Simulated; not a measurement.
**KCl with Cs replacing K: gradients before and after relaxing the atoms**

Start: a supercell of KCl (rock salt type, Fm-3m) built from an entry of the Crystallography Open Database (COD), with all atoms left at the host's positions.

Space group Fm-3m (No. 225); a = 18.8788 Å.

| site | Wyckoff | site symmetry | x | y | z |
| --- | --- | --- | --- | --- | --- |
| Cs | 4a | m-3m | 0.0000 | 0.0000 | 0.0000 |
| K2 | 48h | m.m2 | 0.1667 | 0.1667 | 0.0000 |
| K5 | 32f | .3m | 0.3333 | 0.1667 | 0.1667 |
| K15 | 24e | 4m.m | 0.5000 | 0.5000 | 0.3333 |
| Cl28 | 32f | .3m | 0.1667 | 0.1667 | 0.1667 |
| Cl30 | 24e | 4m.m | 0.5000 | 0.5000 | 0.1667 |
| Cl32 | 48i | m.m2 | 0.5000 | 0.3333 | 0.3333 |
| Cl41 | 4b | m-3m | 0.5000 | 0.5000 | 0.5000 |

One atom of each set is listed; the run and its k-mesh use a cell of 54 atoms with edges of 13.35, 13.35, 13.35 Å.

Computed with an electronic-structure code: DFT, PBE, plane waves and PAW, scalar-relativistic, 420 eV cutoff, Γ-centred 2×2×2 k-points, Fermi–Dirac smearing 0.01 eV.

The largest force at the start is 0.54 eV/Å. Relaxing the ions at fixed cell moves them by 0.164 Å at most (atom 30, Cl) and 0.059 Å rms.

```
site  moved (Å)             first shell before                   first shell after  V_zz before (10²¹ V/m²)  η before
  Cs      0.000                 6 Cl at 3.15 Å                      6 Cl at 3.31 Å                     0.00         –
  K2      0.023                 6 Cl at 3.15 Å                 6 Cl at 3.13–3.17 Å                   -0.031      0.99
 K15      0.052                 6 Cl at 3.15 Å                 6 Cl at 3.03–3.14 Å                   -0.060      0.00
Cl28      0.003                  6 K at 3.15 Å                  6 K at 3.14–3.15 Å                    0.029      0.00
Cl30      0.164  5 K at 3.15 Å, 1 Cs at 3.15 Å  5 K at 3.03–3.17 Å, 1 Cs at 3.31 Å                    -1.60      0.00
Cl32      0.005                  6 K at 3.15 Å                  6 K at 3.13–3.14 Å                   -0.014      0.60
```

(1) What are V_zz and η after the relaxation?

Answers

(1) 

```
site  V_zz after  η after  change of V_zz
  Cs        0.00        –            0.00
  K2        0.32     0.78               –
 K15       -0.49     0.00           -0.43
Cl28       0.098     0.00           +0.07
Cl30       -1.06     0.00           +0.54
Cl32       -0.31     0.34           -0.30
```

The largest change of V_zz along a kept axis is on Cl30, from -1.60 to -1.06. In per cent, |V_zz| changes by -34 on Cl (all sites that start above 0.5). On K2 the largest principal value lies along another axis in the second run, so the two V_zz can't be compared directly. Other sites with |V_zz| of 0.02 or less aren't listed.

The defect repeats with the cell of 54 atoms, so it feels its images: sites between two images don't show the values beside a lone defect, and zeros or small values of η there can come from the images' arrangement. Without spin–orbit coupling (the program notes it for Cs) the gradients can shift by some per cent, and by up to a factor of two, as the program warns.
Before: The neighbours have not yet relaxed around the defect (largest force 0.54 eV/Å), so a real crystal will differ.
After: The relaxation keeps the site symmetry m-3m of the start, so the impurity can't leave its site; a start off the site could end lower.

Of two timed runs behind this (inputs of 54 atoms), the shorter took 50 s of wall time and the longer 94 s, on 4 threads of Arm Neoverse V1. Launch command: `dft run input.yaml --threads 4 --pin off --max-ram 8192MiB --backend cpu --events-out ev --progress --plain --runs-dir out`. The machines were shared, and the program was a development build.
